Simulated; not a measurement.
Relaxed-ion elastic tensor of NaNbO₃ in space group Pnma (No. 62; Na on 4c, Nb on 4a, O on 4c, O on 8d) in GPa (Voigt order), plane-wave PAW PBEsol; density 4.64 g/cm³, 11.72 Å³ per atom.

```
      1     2     3     4    5     6
-  ----  ----  ----  ----  ---  ----
1   233  76.3  74.2   0.0  0.0   0.0
2  76.3   264  36.4   0.0  0.0   0.0
3  74.2  36.4   222   0.0  0.0   0.0
4   0.0   0.0   0.0  80.9  0.0   0.0
5   0.0   0.0   0.0   0.0  101   0.0
6   0.0   0.0   0.0   0.0  0.0  82.6
```

**Question.** Is the crystal mechanically stable?

**Answer.** Yes: the smallest eigenvalue of C is 80.9 GPa.

**Question.** Work out the Voigt, Reuss and Hill averages.

**Answer.** K_V = 121, K_R = 120, K_H = 121; G_V = 88.3, G_R = 86.5, G_H = 87.4 GPa.

**Question.** Give Young's modulus, Poisson's ratio, Pugh's ratio and the universal anisotropy index.

**Answer.** E = 9KG/(3K + G) = 211 GPa; ν = 0.21; K/G = 1.38 (brittle by the Pugh limit of 1.75); A_U = 5G_V/G_R + K_V/K_R − 6 = 0.11.

**Question.** Estimate the sound speeds and the Debye temperature.

**Answer.** v_l = √((K + 4G/3)/ρ) = 7150 m/s, v_t = √(G/ρ) = 4340 m/s, mean 4790 m/s; Θ = (h/k)(3n/4πV)^(1/3) v_m = 628 K.

**Question.** How much does each axis shrink under pressure?

**Answer.** Linear compressibilities β_i = Σ_j S_ij (j = 1 to 3): x 2.4, y 2.7, z 3.3 per TPa.

The cell was relaxed with PBEsol under the symmetry of its start. No spin polarisation was allowed.

Potentials: the later of the program's two PAW sets.
